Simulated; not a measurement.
The relaxed structure here is a generated cell of Sn: the first start was made by placing the elements on the sites of a structure type, and the end was not matched to a known phase here, so it may be hypothetical. Known forms of Sn include space group No. 141, 227.

One stationary structure of Sn. Space group Pm-3n (No. 223). Method: r2SCAN (plane waves to 500 eV, PAW, scalar-relativistic).

```cif
data_Sn8
_chemical_formula_sum 'Sn8'
_space_group_name_H-M_alt 'P 1'
_space_group_IT_number 1
_cell_length_a 6.06614
_cell_length_b 6.06614
_cell_length_c 6.06614
_cell_angle_alpha 90.000
_cell_angle_beta 90.000
_cell_angle_gamma 90.000
loop_
_space_group_symop_operation_xyz
  'x, y, z'
loop_
_atom_site_label
_atom_site_type_symbol
_atom_site_fract_x
_atom_site_fract_y
_atom_site_fract_z
_atom_site_occupancy
Sn1 Sn 0.25000 0.00000 0.50000 1
Sn2 Sn 0.75000 0.00000 0.50000 1
Sn3 Sn 0.00000 0.50000 0.25000 1
Sn4 Sn 0.00000 0.50000 0.75000 1
Sn5 Sn 0.50000 0.25000 0.00000 1
Sn6 Sn 0.50000 0.75000 0.00000 1
Sn7 Sn 0.00000 0.00000 0.00000 1
Sn8 Sn 0.50000 0.50000 0.50000 1
```

Volume per atom: 27.90 Å³
Band gap: no gap (metallic)
Density of states at the Fermi level: about 0.88 states/eV/atom (0.05 eV Fermi–Dirac broadening, 8×8×8 k-mesh)
Shortest distances: Sn–Sn 3.03 Å
k-mesh: 8×8×8

Band energies at high-symmetry points (eV from the Fermi level; labels of this space group; no spin-orbit coupling), from −5 eV up to 1.4 eV:

| point | energies |
|---|---|
| Γ | -4.59 -3.14 -3.14 -2.78 -2.78 -2.78 -1.67 -1.67 -1.67 -0.39 -0.39 -0.39 -0.24 |
| X | -4.27 -4.27 -2.55 -2.55 -1.74 -1.74 -0.67 -0.67 0.08 0.08 0.63 0.63 |
| M | -4.29 -3.41 -3.41 -2.66 -0.47 -0.41 0.25 0.25 0.36 0.36 1.01 1.25 |
| R | 0.06 0.06 0.06 0.06 0.06 0.06 0.64 0.64 |

No spin polarisation in the result.

The run could not lose the symmetry of its start, so the end can be a saddle point.

All atoms sit on sites fixed by symmetry, so only the cell could relax.
